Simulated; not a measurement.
Co (nearly hcp (Mg type), P-3m1) under volume change, r²SCAN (plane waves, PAW), shape and atoms relaxed at each volume.

```
V (Å³/atom)  E − E(relaxed) (meV/atom)  P (GPa)
-----------  -------------------------  -------
9.693                             71.2    26.27
10.012                            29.6    15.72
10.332                             7.0     7.21
10.652                             0.0    -0.01
10.971                             6.1    -5.86
11.291                            22.7   -10.62
11.610                            48.1   -14.76
```

Question: What does a third-order Birch–Murnaghan fit give for V₀, B₀ and B′?

Answer: V₀ = 10.65 Å³/atom, B₀ = 215 GPa, B′ = 5.4.

The cell lies within 0.15 Å of space group P6_3/mmc (hcp (Mg type)), but its layers are unevenly spaced along c, the more so the larger the volume: the atoms' height z goes from 0.2501 at the smallest volume to 0.2599 at the largest, against 0.25 in hcp. Real hcp cobalt has evenly spaced layers, so the fit describes this slightly distorted cell and not ideal hcp. The relaxation kept the symmetry of its start (P-3m1), which allows even spacing too, so the uneven layers are a miss of this r²SCAN calculation, not a property of cobalt, and may affect the fitted values. Magnetic state: ferromagnetic, chosen from 5 collinear starts compared on coarse meshes (ties went to the first, and starts can fall back to one state), not a proven ground state. Textbook magnetic order: ferromagnetic. Other orbital occupations within this spin state were not tried.

Potentials: the later of the program's two PAW sets.
